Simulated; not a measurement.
**Tunnel barriers from complex bands**

For a tunnel junction or a leaky gate film, the slowest evanescent state at the electrodes' Fermi level sets the resistance.

sapphire serves as the reference. The Fermi level is put at mid-gap. Of the planes computed for each crystal, the one with the slowest decay is listed. Wanted: the thickness for 4 decades of attenuation, and how many decades a 2.0 nm film gains over the reference.

### Data

Levels of theory (unnamed code with an older set of its potentials): plane, in the cell as filed, gap, decay constant k, slowest state: r²SCAN, complex band structure, on cells taken as filed or relaxed beforehand.

The figures follow from the printed values by these rules: decades per nm = 2k × 10 Å/ln 10 = 8.686 k; thickness = 4/(decades per nm); extra decades of a 2.0 nm film = 2.0 × (row − reference).

```csv
crystal,"plane, in the cell as filed",gap on the mesh (eV),k at mid-gap (1/Å),planes computed,slowest state,decades per nm,thickness (nm),decades beyond the reference
"KSO2F (P2₁/m, mP10)",(100),4.40,0.464,3,at Γ,4.030,0.99,1.2
"K3YV2O8 (P-3m1, hP14)",(001),3.59,0.572,1,at Γ,4.968,0.81,3.1
"sapphire (α-Al2O3), reference",(100),6.76,0.394,1,at Γ,3.422,1.17,0.0
"TaNO (P2₁/c, mP12)",(100),2.34,0.275,4,at Γ,2.389,1.67,−2.1
"Cs2LiIrC6N6 (Fm-3m, cF64)",(111),5.84,0.533,1,at Γ,4.630,0.86,2.4
```

Whether these are the forms stable at ambient conditions was not checked: KSO2F (P2₁/m, mP10); K3YV2O8 (P-3m1, hP14); TaNO (P2₁/c, mP12); Cs2LiIrC6N6 (Fm-3m, cF64). Run without spin polarisation: K3YV2O8 (P-3m1, hP14). Cells under pressure at the level used (negative: too large): KSO2F (P2₁/m, mP10) −2 GPa, K3YV2O8 (P-3m1, hP14) −5 GPa, sapphire −7 GPa, Cs2LiIrC6N6 (Fm-3m, cF64) −3 GPa. Spin–orbit coupling is left out unless named; no shift is given for K3YV2O8 (P-3m1, hP14), TaNO (P2₁/c, mP12), Cs2LiIrC6N6 (Fm-3m, cF64).

### Worked example

The steps for KSO2F (P2₁/m, mP10):

decades per nm: 8.686 × 0.464 = 4.030; thickness: 4/4.030 = 0.99 nm; decades beyond the reference: 2.0 × (4.030 − 3.422) = 1.2.

For sapphire, step by step:

- decades per nm: 8.686 × 0.394 = 3.422
- thickness: 4/3.422 = 1.17 nm

### Result

By decades per nm (highest first): K3YV2O8 (P-3m1, hP14) (4.968 ± 0.30) ≈ Cs2LiIrC6N6 (Fm-3m, cF64) (4.630 ± 0.28), KSO2F (P2₁/m, mP10) (4.030 ± 0.24), sapphire (3.422 ± 0.21), TaNO (P2₁/c, mP12) (2.389 ± 0.14). The ± follows from allowances picked for this note (decay constant k 6 %), carried to first order and added in quadrature; ≈ joins neighbours closer than their two ± added in quadrature. 3 of the 4 others clearly beat the reference on this figure.

### Caveats

The gaps are the functional's own, as a rule smaller than measured ones, and k shrinks with them; planes not computed could decay more slowly; interface matching and symmetry filtering by the electrodes are not included. Where several phases of a formula are at hand, those over 0.1 eV/atom above the lowest were not drawn (by r²SCAN where it compared them, else by the largest value; a layered or molecular lowest phase counts only with a dispersion term); other phases could lie lower still. Crystals of Pb, Bi, Tl or Hg, those whose gap spin–orbit coupling moves by over 0.3 eV, and those of Te, I or Sb with no such test at hand were not drawn. The rows are a sample and no shortlist: familiar crystals first, some related and some not, whatever their agreement with measurement; tables with many equal figures were not kept. Limits of the draw: gap over 1 eV, no layered crystals, primitive or conventional cells alone; no unfamiliar magnets, and cubic perovskites only if shown or known to be stable. As a rule kept out of such tables: 4f compounds, open-shell compounds run without a Hubbard term, cells found unstable in the tests at hand, cells close to a higher symmetry, and runs set to a pressure or over 12 % in volume from the crystal's fullest run.
